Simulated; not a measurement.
Structure search for SmPb2

Computed with DFT PBE, scalar-relativistic, plane waves, PAW, and for the lanthanide a 4f-in-core norm-conserving potential. All cells share a 690 eV cutoff and Γ-centred k meshes spaced at most about 0.3 Å⁻¹ (about 0.25 or finer for metals, 2π included). No spin polarisation.

Formation energies are uncorrected and refer to the elements' standard structures at the same level.

These are static total energies at zero pressure. Only the structures computed here compete, so a lower one can exist. These runs have no spin–orbit coupling, which can matter for Pb.

Invented guesses were relaxed alike, and ends that match in structure were merged. ΔE counts from the first row. Coordination counts all near atoms (those within 1.25 times the shortest distance at each site; a plus sign parts nearer from farther groups). The ends were matched against large subsets of the Crystallography Open Database and the Materials Project, so a missing match doesn't prove that a structure is unreported.

| # | reached from | type and space group | atoms | Å³/atom | coordination | ΔE (meV/atom) | gap on mesh (eV) | in databases |
| --- | --- | --- | --- | --- | --- | --- | --- | --- |
| 1 | random cell | P4/mmm (No. 123) | 3 | 33.9 | Sm 8, Pb 8 | 0 | 0.00 | no match |
| 2 | LaHg2 type (P6/mmm) | P6/mmm (No. 191) | 3 | 30.9 | Sm 14, Pb 3+8 | 24 | 0.00 | no match |
| 3 | PrAl2 type (Fd-3m) | cubic Laves (C15), Fd-3m (No. 227) | 6 | 31.8 | Sm 16, Pb 6+6 | 143 | 0.00 | no match |
| 4 | random cell | P6/mmm (No. 191) | 3 | 33.9 | Sm 8, Pb 8 | 365 | 0.00 | no match |
| 5 | random cell | P4/mmm (No. 123) | 3 | 43.6 | Sm 6, Pb 4 | 637 | 0.00 | no match |

The lowest: Space group P4/mmm (No. 123), tetragonal, a = 4.651 Å, c = 4.698 Å. Sm is surrounded by 8 Pb at 3.31 Å; Pb has 4 Pb at 3.29 Å and 4 Sm at 3.31 Å. Its energy over the elements is −0.27 eV/atom. Whether it is stable depends on the other phases of the system, which aren't compared here. An observed structure of this formula, if there is one, may be missing.

```cif
data_structure
_symmetry_space_group_name_H-M 'P4/mmm'
_symmetry_Int_Tables_number 123
_cell_length_a 4.6512
_cell_length_b 4.6512
_cell_length_c 4.6975
_cell_angle_alpha 90.000
_cell_angle_beta 90.000
_cell_angle_gamma 90.000
_cell_volume 101.63
loop_
_atom_site_label
_atom_site_type_symbol
_atom_site_symmetry_multiplicity
_atom_site_Wyckoff_symbol
_atom_site_fract_x
_atom_site_fract_y
_atom_site_fract_z
_atom_site_occupancy
Sm1 Sm 1 a 0.00000 0.00000 0.00000 1
Pb1 Pb 2 e 0.00000 0.50000 0.50000 1
```

The second: Space group P6/mmm (No. 191), hexagonal, a = 5.511 Å, c = 3.519 Å. Sm is surrounded by 2 Sm at 3.52 Å and 12 Pb at 3.64 Å; Pb has 3 Pb at 3.18 Å, 2 Pb at 3.52 Å and 6 Sm at 3.64 Å. Counting all near atoms, the first has Sm 8, Pb 8 and the second has Sm 14, Pb 3+8. Cells relaxed within their symmetry can be saddle points.

```cif
data_structure
_symmetry_space_group_name_H-M 'P6/mmm'
_symmetry_Int_Tables_number 191
_cell_length_a 5.5112
_cell_length_b 5.5112
_cell_length_c 3.5190
_cell_angle_alpha 90.000
_cell_angle_beta 90.000
_cell_angle_gamma 120.000
_cell_volume 92.56
loop_
_atom_site_label
_atom_site_type_symbol
_atom_site_symmetry_multiplicity
_atom_site_Wyckoff_symbol
_atom_site_fract_x
_atom_site_fract_y
_atom_site_fract_z
_atom_site_occupancy
Sm1 Sm 1 a 0.00000 0.00000 0.00000 1
Pb1 Pb 2 d 0.66667 0.33333 0.50000 1
```

Some types were kept out of the candidates beforehand, so the set may lack a known form.

The lanthanide is trivalent by construction, without f bands, f moments or other valences. The reference runs of the other elements, and any phases without the lanthanide, used 420 eV, which shifts energies against them by under 10 meV/atom. The lanthanide's reference is the lowest of its hcp, dhcp and fcc cells.
